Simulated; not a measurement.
## BeCd4Te and its competing phases

Computed with DFT PBE, scalar-relativistic, plane waves, PAW. All cells share a 420 eV cutoff and Γ-centred k meshes spaced at most about 0.3 Å⁻¹ (about 0.25 or finer for metals, 2π included). No spin polarisation.

Formation energies are uncorrected and refer to the elements' standard structures at the same level.

All energies are static (0 K, no zero-point motion). These runs have no spin–orbit coupling, which can matter for Te. The reference form of Te is held partly by dispersion forces, which this level lacks.

The competitors are the elements and 3 reference phases of this chemical system (from databases or known types: BeTe, CdTe, CdTe2), relaxed at the same level; other known phases may be missing.

The candidate was reached from: ZrTiMo4 type (F-43m).

```xyz
6
Lattice="0.0000 4.1521 4.1521 4.1521 0.0000 4.1521 4.1521 4.1521 0.0000" Properties=species:S:1:pos:R:3 pbc="T T T"
Be    2.0760    2.0760    2.0760
Cd    3.1201    3.1201    5.1841
Cd    3.1201    5.1841    3.1201
Cd    5.1841    3.1201    3.1201
Cd    5.1841    5.1841    5.1841
Te    0.0000    0.0000    0.0000
```

Question: Where does it stand against these competitors?

Answer: Not stable. Its formation energy is 0.504 eV/atom. The lowest competing mixture at this composition is this:

```tsv
phase	space group	source	share of atoms	ΔE_f (eV/atom)
Be	-	element	0.1667	0.000
Cd	-	element	0.5000	-0.0060
CdTe	F-43m (No. 216)	COD	0.3333	-0.464
```

The lowest database cell of Cd (-0.0060) lies slightly below the reference, hence the non-zero entry.

The mixture lies at -0.158 eV/atom, and the candidate lies 0.66 eV/atom above it. The candidate matches no cell in the subsets of the Crystallography Open Database and the Materials Project at hand. The margin is far too high for a likely synthesis.
